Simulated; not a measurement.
Question: TiAl3 in space group I4/mmm (No. 139; Ti on 2a, Al on 2b, Al on 4d) is relaxed with plane-wave PAW PBE. What lattice parameters of the conventional cell result?

Answer: a = 3.845 Å, c = 8.622 Å.

Symmetry was held in the PBE relaxation. No spin polarisation was allowed. Axis ratios of metals converge slowly with the k-mesh, so a and c are less sure than the volume.

Potentials: the later of the program's two PAW sets.
